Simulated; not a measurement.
The slice is one period of a (010) plane through atoms; its size isn't given.

Method: PBEsol (plane waves to 420 eV, PAW, scalar-relativistic). These are valence fields of a PAW run, semicore shells included where kept as valence: close to a nucleus they are smooth pseudo fields.

```
|@@@@%%##**++--------------++**##%%@@|
|@@%%%%##**==--------------==**##%%%%|
|%%%%##**++==--------------==++**##%%|
|******++==--------==--------==++****|
|++++==----------======----------==++|
|----------------======--------------|
|::::::::::::--------------::::::::::|
|::::::::::::::----------::::::::::::|
|..........::::::::::::::::::........|
|................::::::..............|
|            ..............          |
|                                    |
|                                    |
|                                    |
|                                    |
|                                    |
|            ..............          |
|................::::::..............|
|..........::::::::::::::::::........|
|::::::::::::::----------::::::::::::|
|::::::::::::--------------::::::::::|
|----------------======--------------|
|++++==----------======----------==++|
|******++==--------==--------==++****|
|%%%%##**++==--------------==++**##%%|
|@@%%%%##**==--------------==**##%%%%|
|@@@@%%##**++--------------++**##%%@@|
|@@@@@@%%**++--------------++**%%@@@@|
```
Scale: ten equal steps from -1.39 (start of ' ') to 1.35 (end of '@'), in the order ' .:-=+*#%@'. Values: log₁₀ of the valence density in e/Å³. The map has 18 points along u (two characters each, u = 0 at the left) and 28 along v (v = 0 in the bottom row). The scale is logarithmic, as a density can span decades between atoms and voids.

```
|xxx9621111111269xx|
|xx984211222112489x|
|998521134443112589|
|765211356665311256|
|332112467776421123|
|111013577877531011|
|000113567776531100|
|110012456765421001|
|110001245554210001|
|000000123332100000|
|000000011111000000|
|000000000000000000|
|000000000000000000|
|000000000000000000|
|000000000000000000|
|000000000000000000|
|000000011111000000|
|000000123332100000|
|110001245554210001|
|110012456765421001|
|000113567776531100|
|111013577877531011|
|332112467776421123|
|765211356665311256|
|998521134443112589|
|xx984211222112489x|
|xxx9621111111269xx|
|xxx9731011101379xx|
```
Scale: ten equal steps from 0.01 (start of '0') to 0.81 (end of '9'), in the order '0123456789'. Values: electron localisation function (ELF). The map has 18 points along u (one character each, u = 0 at the left) and 28 along v (v = 0 in the bottom row). Points within 0.4 Å of a nucleus are blanked (x), as the pseudised field means little there.

Q: Which relaxed crystal do these maps come from?
(A) CrO₂ (rutile)
(B) hypothetical SnSe₂ (rutile)
(C) hypothetical HfS₂ (rutile)

A: A, CrO₂ (rutile). Atoms on the slice: Cr at (0.00, 0.00)

All were relaxed with their symmetry unable to fall. At this level the bands of SnSe2 touch or barely overlap. CrO2 is run spin-polarised and with no Hubbard U. HfS2 is run without spin polarisation. HfS2 was placed on the rutile prototype; in this space group it isn't among the measured cells at hand, so it is a hypothetical phase, unless it forms under other conditions; the measured ambient cells at hand have space group No. 164. Relaxed CrO2 ends ferromagnetic. SnSe2 was placed on the rutile prototype; in this space group it isn't among the measured cells at hand, so it is a hypothetical phase, unless it forms under other conditions; the measured ambient cells at hand have space group No. 164. Spin-orbit coupling is left out. The magnetic order is the one the run started from; other orders were not tried. (This holds for the magnetic or f-shell members.)
